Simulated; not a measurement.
Input and command of a calculation (plane waves; scalar-relativistic PAW potentials unless the input names others):

```yaml
crystal:
  lattice:
    - [0.0, 2.87129762, 2.87129762]
    - [2.87129762, 0.0, 2.87129762]
    - [2.87129762, 2.87129762, 0.0]
  atoms:
    - { symbol: Na, position: [0.25, 0.25, 0.25] }
    - { symbol: Ca, position: [0.75, 0.75, 0.75] }
    - { symbol: H, position: [0.76785191, 0.23214809, 0.23214809] }
    - { symbol: H, position: [0.23214809, 0.76785191, 0.23214809] }
    - { symbol: H, position: [0.76785191, 0.76785191, 0.23214809] }
    - { symbol: H, position: [0.23214809, 0.76785191, 0.76785191] }
    - { symbol: H, position: [0.76785191, 0.23214809, 0.76785191] }
    - { symbol: H, position: [0.23214809, 0.23214809, 0.76785191] }
    - { symbol: Ir, position: [0.0, 0.0, 0.0] }
basis:
  ecutwfc: 500
kpoints:
  mp_grid: { grid: [6, 6, 6] }
hamiltonian:
  xc: r2scan
scf:
  occupations: { method: gaussian, width: 0.02 }
  max_iter: 80
output:
  forces: true
  eigenvalues: true
  stress: true
```

```bash
dft run input.yaml --threads 1 --pin off --max-ram 2560MiB --backend cpu --events-out ev --progress --plain --runs-dir out
```

Abridged log:
```
Basis set: ecut = 500 eV, 1243 PW (Γ), exchange–correlation on 120×120×120 points (64 copies of the dense FFT grid, shifted against one another)
Bands: 30, of which v1, the nominal top of the filled ones, is band 21 counted from 1 (20 counted from 0)
Symmetry: 24 space group operations
k-points: 16 of 216 (time reversal used)
SCF iter   1: F=—  HF=-15342.959314 eV  |F-HF|=—  |Δ(HF+E_count)|=         —  Δρ=3.15e-2  dr2=4.79e-1  dr2_τ=6.54e-1  ethr=1.77e-3  ⟨swp⟩=8.8  Hψ=2605  notcnv=0  defer=1
SCF iter   2: F=—  HF=-15343.058815 eV  |F-HF|=—  |Δ(HF+E_count)|=   9.95e-2  Δρ=1.42e-2  dr2=7.09e-2  dr2_τ=1.47e-2  ethr=1.14e-3  ⟨swp⟩=3.1  Hψ=907  notcnv=0  defer=57
SCF iter   3: F=—  HF=-15343.047304 eV  |F-HF|=—  |Δ(HF+E_count)|=   1.15e-2  Δρ=6.15e-3  dr2=1.98e-2  dr2_τ=5.86e-3  ethr=1.69e-4  ⟨swp⟩=3.1  Hψ=738  notcnv=0  defer=25
automatic band count: iteration 3 solves 28 bands in place of 30: the levels show a gap, and the empty bands left out lie too high to hold charge; the band table lists the bands solved (type scf.n_extra_bands for more)
SCF iter   4: F=—  HF=-15343.042215 eV  |F-HF|=—  |Δ(HF+E_count)|=   5.09e-3  Δρ=1.65e-3  dr2=6.73e-4  dr2_τ=1.82e-4  ethr=4.71e-5  ⟨swp⟩=2.5  Hψ=659  notcnv=0  defer=25
SCF iter   5: F=—  HF=-15343.042123 eV  |F-HF|=—  |Δ(HF+E_count)|=   9.15e-5  Δρ=4.13e-4  dr2=1.89e-5  dr2_τ=3.92e-6  ethr=1.60e-6  ⟨swp⟩=2.2  Hψ=608  notcnv=0  defer=25
SCF iter   6: F=—  HF=-15343.042132 eV  |F-HF|=—  |Δ(HF+E_count)|=   8.28e-6  Δρ=6.09e-5  dr2=1.04e-6  dr2_τ=1.52e-7  ethr=4.49e-8  ⟨swp⟩=2.2  Hψ=738  notcnv=0  defer=25
SCF iter   7: F=-15343.042132 eV  HF=-15343.042132 eV  |F-HF|=5.05e-9  |Δ(HF+E_count)|=   4.81e-8  Δρ=1.04e-5  dr2=1.50e-8  dr2_τ=4.25e-9  ethr=2.38e-10  ⟨swp⟩=11.6  Hψ=2273  notcnv=0
SCF 1 converged in 7 iterations: F = -15343.042132 eV  dr2 = 1.50e-8
SCF converged after 7 iterations
Free energy (F): -15343.042132 eV
Harris-Foulkes:  -15343.042132 eV  (|F-HF|=5.05e-9)
Internal energy: -15343.042132 eV  (E = F + TS)
E sigma→0 (E₀):  -15343.042132 eV
Fermi energy:    15.956448 eV
--- Forces (eV/Å), atoms counted from 1 ---
  atom   1  Na     0.00000000     0.00000000     0.00000000
  atom   2  Ca     0.00000000     0.00000000     0.00000000
  atom   3  H     11.40835739     0.00000000     0.00000000
  atom   4  H      0.00000000    11.40835739     0.00000000
  atom   5  H      0.00000000     0.00000000   -11.40835739
  atom   6  H    -11.40835739     0.00000000     0.00000000
  atom   7  H      0.00000000   -11.40835739     0.00000000
  atom   8  H      0.00000000     0.00000000    11.40835739
  atom   9  Ir     0.00000000     0.00000000     0.00000000
--- Stress (GPa, compression-positive) ---
      213.076330       0.000000       0.000000
        0.000000     213.076330       0.000000
        0.000000       0.000000     213.076330
  P = ⅓ Tr σ = 213.0763 GPa (2130.763 kbar)
```

Question: The run was meant for a cell not far from equilibrium. Find the fault.

Answer: The fault is a lattice far too small (lattice vectors times 0.800). Setting it back cures it. The run converged all the same, with an energy at zero smearing 1.9 eV/atom above the reference's, pressure 213.08 GPa, largest force 11.408 eV/Å, gap on the mesh 4.40 eV, so convergence alone doesn't show that an input is right. A reference run of the cell with lattice vectors 0.0000 3.5891 3.5891; 3.5891 0.0000 3.5891; 3.5891 3.5891 0.0000 Å and the atoms in their places converged, and the end of its own relaxation has pressure -0.05 GPa, largest force 0.004 eV/Å, gap on the mesh 3.83 eV.

Time: 3 s on 1 thread of Intel(R) Xeon(R) 6975P-C (Granite Rapids) (shared host), peak memory 0.48 GiB.